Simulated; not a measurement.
## Stiffness of compounds in space group Pm-3m

Theory: DFT, LDA, all-electron LAPW, scalar-relativistic.

All compounds have space group Pm-3m with 4 atoms in the primitive cell. V0, B0 and B0′ come from third-order Birch–Murnaghan fits to pressures at five volumes, with shape and internal coordinates held; prototypes and MP cells needn't be known phases. No run is spin-polarised.

Where a row has no spin, whether a magnetic state lies lower isn't shown here.

No spin–orbit coupling, which matters for the heavy atoms here.

LaPt3: La 1a (0.000 0.000 0.000), Pt 3c (0.000 0.500 0.500); COD 2310234, reported; 9×9×9 mesh, smearing 0.05 eV; no spin
TlHg3: Tl 1a (0.000 0.000 0.000), Hg 3c (0.000 0.500 0.500); COD 1523185, reported; 9×9×9 mesh, smearing 0.05 eV; no spin
NbRh3: Nb 1a (0.000 0.000 0.000), Rh 3c (0.000 0.500 0.500); COD 1539040, reported; 9×9×9 mesh, smearing 0.05 eV; no spin
TiRh3: Ti 1a (0.000 0.000 0.000), Rh 3c (0.000 0.500 0.500); COD 1537861, reported; 10×10×10 mesh, smearing 0.03 eV; no spin
LuPt3: Lu 1a (0.000 0.000 0.000), Pt 3c (0.000 0.500 0.500); COD 1523563, reported; 8×8×8 mesh, smearing 0.03 eV; no spin
YPd3: Y 1a (0.000 0.000 0.000), Pd 3c (0.000 0.500 0.500); COD 1522384, reported; 8×8×8 mesh, smearing 0.05 eV; no spin

```json
{"compound": "LaPt3", "V0 (Å³/atom)": "?", "B0 (GPa)": "184", "B0′": "5.0"}
{"compound": "TlHg3", "V0 (Å³/atom)": "23.78", "B0 (GPa)": "43", "B0′": "4.7"}
{"compound": "NbRh3", "V0 (Å³/atom)": "?", "B0 (GPa)": "300", "B0′": "4.8"}
{"compound": "TiRh3", "V0 (Å³/atom)": "13.40", "B0 (GPa)": "279", "B0′": "4.8"}
{"compound": "LuPt3", "V0 (Å³/atom)": "15.91", "B0 (GPa)": "226", "B0′": "5.1"}
{"compound": "YPd3", "V0 (Å³/atom)": "?", "B0 (GPa)": "162", "B0′": "4.8"}
```

Q: What belongs in the row "YPd3", column "V0 (Å³/atom)"?

A: 16.19.

Q: Give the missing entry: row "LaPt3", column "V0 (Å³/atom)".

A: 17.72.

Q: Fill in "V0 (Å³/atom)" for the row "NbRh3".

A: 13.94.

Cost: 53 timed runs behind this (inputs of 4 atoms) took 49 s to 4.3 min of wall time each (median 1.8 min), on one thread of various Arm Neoverse and Intel Xeon processors. Launch command: `dft run input.yaml --threads 1 --pin off --max-ram 4096MiB --backend cpu --events-out ev --progress --plain --runs-dir out`. The hosts were shared, and the program was a development build.
